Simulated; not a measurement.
## How far is this Cr3B4 from the hull?

These are results of an electronic-structure code, DFT PBE, scalar-relativistic, plane waves, PAW, not measurements. All cells share a 420 eV cutoff and Γ-centred k meshes spaced about 0.3 Å⁻¹ or finer (0.25 for metals, 2π included). Cells run with spin keep no moment; the others have no spin polarisation.

Energies over the elements count from the elements' standard structures at the same level, with no fitted energy shifts.

Temperature and zero-point effects are left out.

The competitors are the elements and 7 reference phases of this chemical system (from databases or known types: Cr2B, Cr2B3, Cr3B4, Cr5B3, CrB, CrB2, CrB4), relaxed at the same level; other known phases may be missing.

The candidate was reached from: a cell proposed by chemical analogy.

Space group R-3m:H (No. 166). a = 2.949 Å, b = 2.949 Å, c = 23.061 Å, α = 90.00°, β = 90.00°, γ = 120.00°
```
atom  site  symmetry       x       y       z
  Cr    6c        3m  0.0000  0.0000  0.1224
  Cr    3a       -3m  0.0000  0.0000  0.0000
   B    6c        3m  0.3333  0.6667  0.0643
   B    6c        3m  0.6667  0.3333  0.0651
```

Problem. Is it stable, and against what?

Solution. Not stable. Its formation energy is -0.346 eV/atom. The lowest competing mixture at this composition is this:

```json
{"phase": "CrB", "space group": "I4_1/amd (No. 141)", "source": "Materials Project", "share of atoms": "0.7619", "ΔE_f (eV/atom)": "-0.536"}
{"phase": "CrB4", "space group": "Pnnm (No. 58)", "source": "Materials Project", "share of atoms": "0.2381", "ΔE_f (eV/atom)": "-0.312"}
```

The mixture lies at -0.483 eV/atom, and the candidate lies 137 meV/atom above it. The candidate matches no cell in the subsets of the Crystallography Open Database and the Materials Project at hand. It is metastable at best. Phonons aren't part of this comparison. The part of the Crystallography Open Database at hand lists this formula in another space group (No. 71). 
